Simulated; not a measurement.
**NiAs-type CmC**

Computed with an electronic-structure code (plane waves, PAW, 420 eV cutoff): PBE+U (U_eff = 2 eV on Cm 5f), scalar-relativistic, collinear spin, 10×10×6 k-mesh, Gaussian smearing of 0.05 eV; PAW files: the program's generated set soft_2.

```
Cm C
1.0
     3.55925    0.00000    0.00000
    -1.77963    3.08240    0.00000
     0.00000    0.00000    6.22970
Cm C
2 2
Cartesian
  0.0000 0.0000 0.0000
  0.0000 0.0000 3.1149
  0.0000 2.0549 1.5574
  1.7796 1.0275 4.6723
```

The structure was built from a prototype; whether the compound forms in it isn't claimed.

The geometry is fixed. Moments are started on Cm in several ways. Signs follow the order of those atoms. q is the propagation vector of an order in a doubled cell, in units of this cell's reciprocal vectors; doubled cells take an equivalent mesh or are counted from a ferromagnetic run in the same cell, unless said otherwise. Energies count from the first row, the state in which the cell was relaxed.

The starts:
- ferromagnetic
- no spin polarisation
- antiferromagnetic in the cell, signs +-
- antiparallel, q = (0, 0, 1/2), signs ++--
- antiparallel, q = (0, 1/2, 0), signs ++--
- antiparallel, q = (0, 1/2, 1/2), signs ++--

(1) Which start ends lowest?

Answer:

(1) Lowest: ferromagnetic.

```json
{"start": "ferromagnetic", "largest typed moment (μB)": "7.02*", "ΔE (meV/atom)": "0.0", "gap on the mesh (eV)": "metal", "P (GPa)": "0.1", "final spin moments (μB)": "Cm 6.38; C -0.62"}
{"start": "no spin polarisation", "largest typed moment (μB)": "0.00", "ΔE (meV/atom)": "2772.0", "gap on the mesh (eV)": "metal", "P (GPa)": "-9.6", "final spin moments (μB)": "none"}
{"start": "antiferromagnetic in the cell, signs +-", "largest typed moment (μB)": "6.00*", "ΔE (meV/atom)": "54.9", "gap on the mesh (eV)": "metal", "P (GPa)": "1.4", "final spin moments (μB)": "Cm 6.45, -6.45"}
{"start": "antiparallel, q = (0, 0, 1/2), signs ++--", "largest typed moment (μB)": "6.00*", "ΔE (meV/atom)": "16.7", "gap on the mesh (eV)": "metal", "P (GPa)": "0.6", "final spin moments (μB)": "Cm 6.43, -6.43; C -0.59, 0.59"}
{"start": "antiparallel, q = (0, 1/2, 0), signs ++--", "largest typed moment (μB)": "6.00*", "ΔE (meV/atom)": "65.1", "gap on the mesh (eV)": "metal", "P (GPa)": "1.7", "final spin moments (μB)": "Cm 6.45, -6.45; C 0.28, -0.28"}
{"start": "antiparallel, q = (0, 1/2, 1/2), signs ++--", "largest typed moment (μB)": "6.00*", "ΔE (meV/atom)": "69.8", "gap on the mesh (eV)": "metal", "P (GPa)": "1.9", "final spin moments (μB)": "Cm 6.44, -6.44; C 0.29, -0.29"}
```

A star marks runs that didn't start from the typed moments alone: they went on from the state of an earlier run.

The program noted a lower state or an instability beside: antiferromagnetic in the cell, signs +-; antiparallel, q = (0, 1/2, 0), signs ++--; antiparallel, q = (0, 1/2, 1/2), signs ++--. The lower rows of the table may be what it saw.

The moments on the other atoms differ between rows, so the energies hold more than the order of the magnetic atoms.

The atoms aren't at rest in: antiparallel, q = (0, 0, 1/2), signs ++-- (forces up to 0.38 eV/Å); antiparallel, q = (0, 1/2, 0), signs ++-- (forces up to 0.23 eV/Å); antiparallel, q = (0, 1/2, 1/2), signs ++-- (forces up to 0.19 eV/Å), so relaxing would lower these rows.

The cell was relaxed in the state of the first row, and its shape doesn't suit: antiferromagnetic in the cell, signs +- (uneven stress of 1.6 GPa); antiparallel, q = (0, 1/2, 0), signs ++-- (uneven stress of 1.7 GPa); antiparallel, q = (0, 1/2, 1/2), signs ++-- (uneven stress of 1.2 GPa).

The row without spin polarisation prices the pairing of the open shell's electrons, in one of several fillings that the shell can take under U, not a magnetic ordering energy.

Only orders that fit these small cells were tried, so the real crystal's order may be another.

With a Hubbard U or exact exchange the result depends on the state in which the open shell ends, and a lower one can't be excluded. Spin–orbit coupling is left out. Site moments are of spin, integrated over atomic spheres.

Timing: 8 of the runs behind this (inputs of 4 to 8 atoms) took 9.9 s to 3.1 min of wall time each (median 32 s), on 2 threads of Arm Neoverse V1. Of these: PBE+U fixed-volume relaxation (4 atoms), 24 s; PBE+U single point (6 runs, 4 to 8 atoms), 9.9 s to 3.1 min each. Launch command: `dft run input.yaml --threads 2 --pin off --max-ram 3072MiB --backend cpu --events-out ev --progress --plain --runs-dir out`. The times give a sense of scale, and aren't a controlled comparison. The hosts were shared, and the program was a development build.
